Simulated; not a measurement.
Ta2CF2:
```
CELL_PARAMETERS angstrom
      2.99543     0.00000     0.00000
     -1.49772     2.59412     0.00000
      0.00000     0.00000    37.00000
ATOMIC_POSITIONS crystal
  F  0.00000 0.00000 0.42449
  Ta 0.66667 0.33333 0.46350
  C  0.00000 0.00000 0.50000
  Ta 0.33333 0.66667 0.53650
  F  0.00000 0.00000 0.57551
```
Free-standing layer in the xy plane with vacuum along z and no interaction between images.

Relaxed with PBE. Special points in fractions of this cell's reciprocal vectors: Γ (0.000, 0.000, 0.000); M (0.500, 0.000, 0.000); K (0.333, 0.333, 0.000).

Task: List the band energies nearest the Fermi level at these points for DFT-PBE with spin–orbit coupling with PAW potentials.

Result: In eV from the Fermi level; about four levels below and three above (degenerate sets whole), none deeper than 8.9 eV; points with the same levels are listed once.

```tsv
k	below	above
Γ	-0.69 -0.69 -0.17 -0.17	1.03 1.03 1.09 1.09
M	-3.94 -3.94 -3.54 -3.54	0.18 0.18 1.91 1.91
K	-1.18 -1.18 -1.06 -1.06	1.53 1.53 2.01 2.01
```

Space group P-3m1 (M2XT2 MXene (hcp sites)-type). The layer was typed in or built on a layer type; whether it exists free-standing was not checked. The cell was relaxed with PBE under the symmetry of its start; whether a distortion lowers the energy is not shown. The run is not spin-polarised.

Potentials: the later of the program's two PAW sets.
